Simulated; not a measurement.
TiSe2:
Space group P-3m1 (No. 164); a = b = 3.439 Å, c = 5.802 Å, α = β = 90.00°, γ = 120.00°

```
atom  site  symmetry       x       y       z
----  ----  --------  ------  ------  ------
Se      2d       3m.  0.3333  0.6667  0.2650
Ti      1a      -3m.  0.0000  0.0000  0.0000
```

Relaxed at zero pressure with plane-wave PAW LDA.

**Question.** The volume is lowered by 3 % and shape and atoms relax at that volume. What pressure results, and how do the axes share the change?

**Answer.** 1.6 GPa; a -0.7 %, b -0.7 %, c -1.6 %; the energy rises by 3 meV/atom.

**Question.** Give the new structure.

**Answer.** 
Space group P-3m1 (No. 164); a = 3.4142 Å, b = 3.4142 Å, c = 5.7101 Å, α = 90.00°, β = 90.00°, γ = 120.00°

```tsv
atom	site	symmetry	x	y	z
Se	2d	3m.	0.3333	0.6667	0.2699
Ti	1a	-3m.	0.0000	0.0000	0.0000
```

The phase is kept; no other phase was compared at this pressure.

Symmetry was held in the LDA relaxation; of distortions, only those at the zone centre were tested. The run is not spin-polarised. A crystal of weakly bound layers computed without a dispersion correction: the cell and the soft elastic constants depend strongly on that.

Potentials: the later of the program's two PAW sets.
